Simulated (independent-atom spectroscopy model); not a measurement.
# X-ray reflectivity of Nb₂O₅ / Al₂O₃

Model calculation of the specular X-ray reflectivity by Parratt recursion with Névot-Croce roughness and Henke factors; no beam divergence or background; θ is the grazing angle of incidence, not 2θ. Photon energy 8047.8 eV; layers from the top.

```csv
layer,density (g/cm³),thickness (nm),roughness of its top (nm)
Nb₂O₅,4.12,29.6,0.29
Al₂O₃,3.95,substrate,0.9
```

(θ (°), log₁₀ R): (0.080, -0.01), (0.110, -0.02), (0.140, -0.02), (0.170, -0.03), (0.200, -0.04), (0.230, -0.05), (0.260, -0.09), (0.290, -0.53), (0.320, -0.85), (0.350, -1.24), (0.380, -1.39), (0.410, -1.57), (0.440, -1.80), (0.470, -1.94), (0.500, -2.03), (0.530, -2.15), (0.560, -2.31), (0.590, -2.43), (0.620, -2.48), (0.650, -2.56), (0.680, -2.68), (0.710, -2.80), (0.740, -2.86), (0.770, -2.90), (0.800, -2.98), (0.830, -3.09), (0.860, -3.16), (0.890, -3.20), (0.920, -3.25), (0.950, -3.33), (0.980, -3.41), (1.010, -3.47), (1.040, -3.50), (1.070, -3.55), (1.100, -3.62), (1.130, -3.69), (1.160, -3.74), (1.190, -3.77), (1.220, -3.82), (1.250, -3.88), (1.280, -3.94), (1.310, -3.98), (1.340, -4.01), (1.370, -4.06), (1.400, -4.11), (1.430, -4.16), (1.460, -4.20), (1.490, -4.23), (1.520, -4.28), (1.550, -4.33), (1.580, -4.37), (1.610, -4.40), (1.640, -4.44), (1.670, -4.48), (1.700, -4.52), (1.730, -4.56), (1.760, -4.60), (1.790, -4.63), (1.820, -4.67), (1.850, -4.71)

The reflectivity stays below one half from 0.29° on. Away from its ends the grid shows no minima deeper than 0.02 in log₁₀ R, and log₁₀ R is -4.7 at 1.85°.
